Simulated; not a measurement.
**Kick test of a cell of NaTaO₂**

The structure comes from a proposed guess, relaxed at this level; another structure or a mixture of phases may lie lower.

Computed with DFT PBE, scalar-relativistic, plane waves, PAW. Plane waves to 420 eV, a k mesh through Γ of 12×12×12 on the computed 4-atom cell and Gaussian smearing (0.02 eV); no spin polarisation.

The cell below (4 atoms, space group R3m (No. 160)) is relaxed within its symmetry.

```
CELL_PARAMETERS angstrom
1.47909 0.85395 5.94179
-1.47909 0.85395 5.94179
0.00000 -1.70791 5.94179
ATOMIC_POSITIONS crystal
Na 0.83083 0.83083 0.83083
Ta 0.00063 0.00063 0.00063
O 0.40844 0.40844 0.40844
O 0.25943 0.25943 0.25943
```

For the test a repeat of it with 8 atoms (edges 2.96, 5.12, 6.18 Å) was strained at random (σ = 1.5 % a component), the atoms were moved at random (σ = 0.15 Å), and all was relaxed again on a coarse 4×4×4 mesh (in the run’s order of axes) with 0.10 eV smearing, with no symmetry imposed.

These runs have no spin–orbit coupling, which can matter for Ta.

Task: Is the structure stable against such a distortion?

Result: It returns, within 1 meV/atom of the unmoved cell on that mesh and with the same symmetry when read at 0.1 Å (Cm at 0.01 Å, so small strains and shifts remain). No instability shows in this cell; modes of other wave vectors, which need another repeat, aren't tested.

Wall times, where recorded: PBE single point (8 atoms), 2.8 s; PBE cell relaxation (2 runs, 4 to 8 atoms), 31 to 37 s each. They ran on one thread of AMD EPYC 9R45 (Zen 5). Launch command: `dft run input.yaml --threads 1 --pin off --max-ram 2560MiB --backend cpu --events-out ev --progress --plain --runs-dir out`. Each time covers all that its run computed. The hosts were shared with other jobs. The program was a development build.
